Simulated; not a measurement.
The relaxed structure here is a generated cell of Ni: the first start was made by a random draw of sites in a space group, and the end was not matched to a known phase here, so it may be hypothetical. Known forms of Ni include space group No. 225.

A relaxed structure of Ni. Method: r2SCAN (plane waves to 500 eV, PAW, scalar-relativistic).

```cif
data_Ni4
_chemical_formula_sum 'Ni4'
_space_group_name_H-M_alt 'P 1'
_space_group_IT_number 1
_cell_length_a 4.63840
_cell_length_b 4.63840
_cell_length_c 4.63840
_cell_angle_alpha 60.000
_cell_angle_beta 60.000
_cell_angle_gamma 60.000
loop_
_space_group_symop_operation_xyz
  'x, y, z'
loop_
_atom_site_label
_atom_site_type_symbol
_atom_site_fract_x
_atom_site_fract_y
_atom_site_fract_z
_atom_site_occupancy
Ni1 Ni 0.62500 0.62500 0.62500 1
Ni2 Ni 0.62500 0.62500 0.12500 1
Ni3 Ni 0.62500 0.12500 0.62500 1
Ni4 Ni 0.12500 0.62500 0.62500 1
```

### Question
Find the space group and the Wyckoff positions (tolerance 0.01 Å).

### Answer
Space group Fd-3m, origin choice 1 (No. 227); a = b = c = 6.5597 Å, α = β = γ = 90.00°. The origin is shifted by (1/2, 1/2, 1/2) of this cubic cell from that of the CIF; without the shift, the same atoms are on 16d (0.6250, 0.6250, 0.6250), an equally valid answer.

```tsv
atom	site	symmetry	x	y	z
Ni	16c	.-3m	0.1250	0.1250	0.1250
```

### Question
Give the shortest distances between elements (the closest pairs, up to four, under 3.6 Å).

### Answer
Ni–Ni 2.32 Å.

- Volume per atom: 17.64 Å³
- Band gap: no gap (metallic)
- Density of states at the Fermi level: about 1.4 states/eV/atom (0.05 eV Fermi–Dirac broadening, 12×12×12 k-mesh)
- Magnetic moment: net 0.88 μB/atom, ferromagnetic

Spin state reached: ferromagnetic (net 0.88 μB/atom), from parallel starting moments; other spin orders were not run from this start. r2SCAN tends to overstate moments in metals. The program's look for a lower electronic state was skipped, cut short or left open in this run.

The run could not lose the symmetry of its start: the end is stationary, and may be a saddle point rather than a minimum.

All atoms sit on sites fixed by symmetry, so only the cell could relax.
